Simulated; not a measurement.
Pt as a free-standing sheet: computed properties

Pt:
```xyz
1
Lattice="2.5223 0.0000 0.0000 0.0000 2.5223 0.0000 0.0000 0.0000 26.0000" Properties=species:S:1:pos:R:3 pbc="T T F"
Pt     0.0000     0.0000    13.0000
```
The layer is periodic in x and y and isolated along z.

Method: the unnamed program at the PBE level (PAW). Lattice and atoms are relaxed at this level; other levels are named.

Structure:

| Quantity | Value |
|---|---|
| In-plane lattice | a = 2.522 Å |
| Distance between the outermost nuclei | 0.00 Å |

Electronic structure:

| Quantity | Value |
|---|---|
| Electronic character | metallic |
| Work function | 6.20 eV |
| Gap with spin–orbit coupling | none |

Space group P4/mmm (flat square-type). The layer was typed in or built on a layer type; whether it exists free-standing was not checked. It is flat by the symmetry kept. Symmetry was held in the PBE relaxation; its stability against distortions is not shown here. The workflow began spin-polarised and lost its moments. The result is non-magnetic. The cell computed holds one atom, so no antiferromagnetic order was within reach. Scalar-relativistic: spin–orbit coupling is off unless named, which matters more the heavier the elements.

Potentials: the later of the program's two PAW sets.
